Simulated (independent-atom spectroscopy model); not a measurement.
**Data sheet for Yb₄Fe₃B₆ from an independent-atom model**

Density 7.868 g/cm³ (from a DFT-relaxed cell); formula mass 925 g/mol; mass fractions Yb 74.9 %, Fe 18.1 %, B 7.0 %.

**Electron mean free paths.** Calculated: TPP-2M for λ, Dirac partial waves of free atoms for elastic scattering, and the effective attenuation length L = λ(1 − 0.738 ω), ω being the single-scattering albedo. The TPP-2M gap parameter is set to 0, which shortens the paths if the solid is an insulator. Both formulas are extrapolated above 2 keV.

TPP-2M valence count per formula unit: 74; free-electron plasmon energy 22.9 eV.

```
energy (eV)  inelastic λ (nm)  elastic (nm)  transport (nm)  albedo  attenuation length (nm)
        200             0.615         0.394            1.74   0.261                    0.497
        500              1.07         0.669            2.88   0.271                    0.856
       1200              2.02          1.11            6.38   0.240                     1.66
       2000              3.00          1.50            11.5   0.208                     2.54
       3000              4.15          1.92            19.2   0.178                     3.61
       7150              8.48          3.30            64.7   0.116                     7.76
       8000              9.32          3.55            76.1   0.109                     8.57
       8050              9.37          3.56            76.8   0.109                     8.62
```

**Photon attenuation.** Mixture-rule values, computed from tabulated elemental coefficients (Elam et al. 2002): photoabsorption, coherent and incoherent scattering.

| hν (keV) | μ/ρ (cm²/g) | half-value layer (mm) | photo (%) | coherent (%) | incoherent (%) |
| --- | --- | --- | --- | --- | --- |
| 8.048 | 161.2 | 0.00547 | 97.4 | 2.5 | 0.0 |
| 10.8 | 231.6 | 0.00380 | 98.6 | 1.3 | 0.0 |
| 40 | 7.438 | 0.118 | 90.8 | 7.8 | 1.4 |
| 50 | 4.139 | 0.213 | 87.5 | 9.9 | 2.7 |
| 55.8 | 3.113 | 0.283 | 85.4 | 11.0 | 3.6 |
| 122.1 | 1.794 | 0.491 | 88.8 | 5.1 | 6.0 |
| 300 | 0.2426 | 3.63 | 56.9 | 7.4 | 35.7 |
| 356 | 0.1828 | 4.82 | 48.2 | 7.1 | 44.7 |
| 412 | 0.1480 | 5.95 | 41.0 | 6.6 | 52.4 |
| 511 | 0.1135 | 7.76 | 31.4 | 5.7 | 62.9 |

**Electron-excited X-ray lines.** Calculated thin-foil intensities (RBEB ionisation, xraylib yields and rates) for an ideal detector. Only a fixed set of main lines is modelled (Kα, Kβ; from Sc Lℓ, Lη, Lα, Lβ1-4,6,15, Lγ1-3; from Gd Mα and Mβ, which are rough), and Siegbahn partners within 80 eV are merged at their weighted mean. Lines under 0.5 % are left out.

Conditions: 200 keV beam, spectrum up to 20 keV.

| energy (keV) | assignment | relative intensity |
| --- | --- | --- |
| 0.183 | B Kα1,2 | 27.0 |
| 0.615 | Fe Lℓ | 3.6 |
| 0.628 | Fe Lη | 0.95 |
| 0.705 | Fe Lα1,2 | 33.5 |
| 0.718 | Fe Lβ1 | 9.6 |
| 0.792 | Fe Lβ3,4 | 1.9 |
| 1.522 | Yb Mα1,2 | 100.0 |
| 1.570 | Yb Mβ | 25.9 |
| 6.400 | Fe Kα1,2 | 45.6 |
| 6.545 | Yb Lℓ | 2.7 |
| 7.058 | Fe Kβ1,3 | 6.1 |
| 7.411 | Yb Lα1,2 | 59.9 |
| 7.580 | Yb Lη | 0.67 |
| 8.313 | Yb Lβ4 | 4.9 |
| 8.402 | Yb Lβ1 | 25.1 |
| 8.456 | Yb Lβ6 | 0.63 |
| 8.537 | Yb Lβ3 | 6.5 |
| 8.757 | Yb Lβ2,15 | 10.2 |
| 9.780 | Yb Lγ1 | 4.5 |
| 10.121 | Yb Lγ2,3 | 2.8 |

**Photoelectron survey.** Peak areas are calculated for a homogeneous solid (computed cross sections, dipole angular factors, TPP-2M paths, tabulated binding energies of the elements, no chemical shifts). The TPP-2M gap parameter is set to 0, which shortens the paths if the solid is an insulator. Listed are full shells bound by more than 14 eV, with kinetic energy above 150 eV and area above 1 % of the strongest (a doublet is listed only if both partners pass the cuts on binding and kinetic energy, and then whole if its stronger partner passes 1 %); Auger lines and the 2s levels of N, O and F are left out, and shallow levels are bands in real solids.

Conditions: photon energy 1253.6 eV, 90° between source and analyser.

```
binding energy (eV)  assignment  relative intensity
               24.1    Yb 5p3/2                 8.2
               30.3    Yb 5p1/2                 3.8
               52.0       Yb 5s                 4.4
               52.7       Fe 3p                19.4
               91.3       Fe 3s                 8.4
              182.4    Yb 4d5/2               100.0
              188.0        B 1s                12.1
              191.2    Yb 4d3/2                67.6
              339.7    Yb 4p3/2                50.0
              388.7    Yb 4p1/2                19.9
              480.5       Yb 4s                17.4
              706.8    Fe 2p3/2                70.9
              719.9    Fe 2p1/2                35.9
              844.6       Fe 2s                23.6
```
